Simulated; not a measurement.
With DFT-PBE with PAW potentials, LaGe₂Ru₂ in the tetragonal phase (I4/mmm; La on 2a, Ge on 4e, Ru on 4d) relaxes to a = 4.325 Å, c = 10.193 Å. Its formation energy from the elements is -0.66 eV/atom, with no fitted shifts.

Electronic character: metallic (no gap).

The first step of the workflow began from a Materials Project structure, measured or hypothetical; the Crystallography Open Database copy checked does not list it. Whether it is the stable phase at ambient conditions was not checked. The cell was relaxed with PBE under the symmetry of its start; whether a distortion lowers the energy is not shown. The run is not spin-polarised. The references are the lowest solids computed at this level, not always the standard phases. Scalar-relativistic: spin–orbit coupling is off unless named, which matters more the heavier the elements.

Potentials: the earlier of the program's two PAW sets.
